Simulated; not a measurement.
CaTiO3 (cubic perovskite)

```yaml
crystal:
  lattice:
    - [3.88239, 0.00000, 0.00000]
    - [0.00000, 3.88239, 0.00000]
    - [0.00000, 0.00000, 3.88239]
  atoms:
    - { symbol: Ca, position: [0.00000, 0.00000, 0.00000] }
    - { symbol: Ti, position: [0.50000, 0.50000, 0.50000] }
    - { symbol: O, position: [0.00000, 0.50000, 0.50000] }
    - { symbol: O, position: [0.50000, 0.50000, 0.00000] }
    - { symbol: O, position: [0.50000, 0.00000, 0.50000] }
```

The slice is a {110} plane (indices of the conventional cell) through the point (0.500, 0.500, 0.500) (fractional), spanned by u = [100] and v = [011] in vectors of this cell: u (3.88 Å) and v (5.49 Å, at 90° to u). It covers one period; positions are fractions (u, v).

These are PBE (plane waves to 420 eV, PAW, scalar-relativistic) values and carry that method's errors. k mesh 9×9×9. Inside the PAW spheres the values are not all-electron values, and peaks at nuclei hang on which shells count as valence. CaTiO3 is run without spin polarisation. CaTiO3 was relaxed with its symmetry unable to fall. The PAW data are the program's earlier set. This is a high-temperature form of CaTiO3.

Three fields on this plane, each scaled to ten steps between its own extremes (0 low, 9 high; the total valence density on a logarithmic scale, the potential cut 8 eV below its top; x marks points blanked near nuclei; v = 0 in the bottom row):

Map A
```
|xxx25xxxxx52xx|
|xxx04xxxxx40xx|
|32002799972002|
|00001355531000|
|00000000000000|
|00000011100000|
|00000589850000|
|00005xxxxx5000|
|00018xxxxx8100|
|00029xxxxx9200|
|00018xxxxx8100|
|00005xxxxx5000|
|00000589850000|
|00000011100000|
|00000000000000|
|00001355531000|
|32002799972002|
|xxx04xxxxx40xx|
|xxx25xxxxx52xx|
|xxx35xxxxx53xx|
```

Map B
```
|xxx00xxxxx00xx|
|xxx03xxxxx30xx|
|00026876786200|
|01357888887531|
|67777655567777|
|99875200025789|
|99851000001589|
|99620xxxxx0269|
|88500xxxxx0058|
|98500xxxxx0058|
|88500xxxxx0058|
|99620xxxxx0269|
|99851000001589|
|99875200025789|
|67777655567777|
|01357888887531|
|00026876786200|
|xxx03xxxxx30xx|
|xxx00xxxxx00xx|
|xxx00xxxxx00xx|
```

Map C
```
|xxx99xxxxx99xx|
|xxx77xxxxx77xx|
|98645688865468|
|55433455543345|
|44322233322234|
|43322345432233|
|32224699964222|
|11136xxxxx6311|
|00148xxxxx8410|
|00149xxxxx9410|
|00148xxxxx8410|
|11136xxxxx6311|
|32224699964222|
|43322345432233|
|44322233322234|
|55433455543345|
|98645688865468|
|xxx77xxxxx77xx|
|xxx99xxxxx99xx|
|xxx99xxxxx99xx|
```

Task: Assign the maps to these fields: electron localisation function (ELF); valence electron density; electrostatic potential energy of an electron, from the cell's mean.

Result: A is the electron localisation function (ELF); B is the electrostatic potential energy of an electron, from the cell's mean; C is the valence electron density.
